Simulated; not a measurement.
A plane-wave DFT run (scalar-relativistic PAW potentials unless the input names others): input and command.

```yaml
crystal:
  lattice:
    - [0.0, 0.0, 4.6897055251]
    - [4.3080532528, 2.4872557051, 0.0]
    - [-4.3080532528, 2.4872557053, 0.0]
  atoms:
    - { symbol: Ga, position: [0.75, 0.3333333333, 1.0] }
    - { symbol: Ga, position: [0.75, 0.6666666667, 0.6666666667] }
    - { symbol: Ga, position: [0.75, 0.0, 0.3333333333] }
    - { symbol: Al, position: [0.25, 0.3333333333, 0.3333333333] }
    - { symbol: Al, position: [0.25, 0.6666666667, 1.0] }
    - { symbol: Al, position: [0.25, 0.0, 0.6666666667] }
basis:
  ecutwfc: 420
kpoints:
  mp_grid: { grid: [8, 12, 12], kspacing: 0.3 }
hamiltonian:
  xc: pbe
  dispersion: d3bj
scf:
  occupations: { method: gaussian, width: 0.1 }
  max_iter: 60
output:
  forces: true
  eigenvalues: true
  stress: true
```

```bash
dft run input.yaml --threads 1 --pin off --max-ram 2560MiB --backend cpu --events-out ev --progress --plain --runs-dir out
```

Q: What will the program do with this input?

A: The program refuses it, because of a mesh typed together with a spacing (kpoints.mp_grid.kspacing: not typed → 0.3). Without that key it is accepted.

Abridged log:
```
Error: invalid value for `kpoints.mp_grid.kspacing`: mutually exclusive with `grid` — set one or the other
```